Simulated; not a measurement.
The relaxed structure here is a generated cell of VSi2: the first start was made by placing the elements on the sites of a structure type, and the end was not matched to a known phase here, so it may be hypothetical.

One stationary structure of VSi2. Computed with PBEsol (plane waves to 420 eV, PAW, scalar-relativistic).

```
CELL_PARAMETERS angstrom
      5.98298     0.00000     0.00000
      0.00000     3.21262     0.00000
      0.00000     0.00000     8.28476
ATOMIC_POSITIONS crystal
  V  0.75654 0.25000 0.67555
  V  0.25654 0.25000 0.82445
  V  0.24346 0.75000 0.32445
  V  0.74346 0.75000 0.17555
  Si 0.63586 0.25000 0.95685
  Si 0.13586 0.25000 0.54315
  Si 0.36414 0.75000 0.04315
  Si 0.86414 0.75000 0.45685
  Si 0.56789 0.25000 0.37799
  Si 0.06789 0.25000 0.12201
  Si 0.43211 0.75000 0.62201
  Si 0.93211 0.75000 0.87799
```

Problem. Determine the symmetry and give the standard cell with its independent sites.

Solution. Space group Pnma (No. 62); a = 5.9830 Å, b = 3.2126 Å, c = 8.2848 Å, α = β = γ = 90.00°

```csv
atom,site,symmetry,x,y,z
V,4c,.m.,0.2435,0.7500,0.3245
Si,4c,.m.,0.1359,0.2500,0.5432
Si,4c,.m.,0.0679,0.2500,0.1220
```

Problem. Give the shortest distances between elements (the closest pairs, up to four, under 3.6 Å).

Solution. Si–Si 2.39 Å; Si–V 2.44 Å; V–V 3.21 Å.

Volume per atom: 13.27 Å³
Density: 4.47 g/cm³
Band gap: zero (metallic)
Density of states at the Fermi level: about 0.61 states/eV/atom (0.05 eV Fermi–Dirac broadening, 7×12×5 k-mesh)
Magnetic moment: zero (the starting moments vanished)

No spin polarisation in the result: the starting moments vanished.

The run could not lose the symmetry of its start, so the end can be a saddle point.
